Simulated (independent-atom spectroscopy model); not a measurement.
**X-ray reflectivity of TaN / Al₂O₃**

Model calculation of the specular X-ray reflectivity by Parratt recursion with Névot-Croce roughness and Henke factors; no beam divergence or background; θ is the grazing angle of incidence, not 2θ. Photon energy 10000 eV; layers from the top.

```
layer  density (g/cm³)  thickness (nm)  roughness of its top (nm)
  TaN            13.62            17.6                       0.54
Al₂O₃             3.95       substrate                       0.29
```

(θ (°), log₁₀ R): (0.090, -0.03), (0.130, -0.05), (0.170, -0.07), (0.210, -0.09), (0.250, -0.12), (0.290, -0.17), (0.330, -0.26), (0.370, -0.49), (0.410, -1.07), (0.450, -1.13), (0.490, -1.31), (0.530, -1.94), (0.570, -1.98), (0.610, -1.78), (0.650, -1.99), (0.690, -2.64), (0.730, -2.72), (0.770, -2.35), (0.810, -2.40), (0.850, -2.86), (0.890, -3.65), (0.930, -3.00), (0.970, -2.79), (1.010, -2.98), (1.050, -3.66), (1.090, -4.06), (1.130, -3.34), (1.170, -3.23), (1.210, -3.51), (1.250, -4.46), (1.290, -4.32), (1.330, -3.70), (1.370, -3.64), (1.410, -3.99), (1.450, -5.27), (1.490, -4.58), (1.530, -4.05), (1.570, -4.04), (1.610, -4.42), (1.650, -5.80)

The reflectivity stays below one half from 0.37° on. Away from its ends the grid shows 6 minima deeper than 0.02 in log₁₀ R, and log₁₀ R is -5.8 at 1.65°.
